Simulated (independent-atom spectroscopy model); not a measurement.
Calculated: angle-resolved photoelectron peak ratio of a uniform film on a substrate, with effective attenuation lengths from TPP-2M inelastic mean free paths (nominal band gaps) corrected for elastic scattering by the single-scattering albedo, Dirac-Hartree-Slater cross sections, magic-angle geometry in the dipole approximation. Angles are from the surface normal. Film W (18.56 g/cm³) on InP (4.81 g/cm³), photon energy 1486.7 eV, peaks W 4d5/2 (film) and In 3d5/2 (substrate).

Attenuation lengths: 1.30 nm for the film peak in the film, 1.13 nm for the substrate peak in the film and 1.98 nm in the substrate.

Problem. The model is R = R∞·[1 − exp(−d/(L_f cos θ))]/exp(−d/(L_s cos θ)), with L_f and L_s the lengths of the film and substrate peaks in the film, and R∞ = 1.477 the ratio of the two bulk signals. How thick is the film?

```csv
emission angle (°),film/substrate ratio
0,3.81
10,3.92
20,4.28
30,5.03
40,6.49
45,7.75
50,9.69
55,12.9
```

Solution. d = 1.5 nm. At normal emission 1 − exp(−d/L_f) = 0.685 and exp(−d/L_s) = 0.266, which gives R ≈ 3.81.
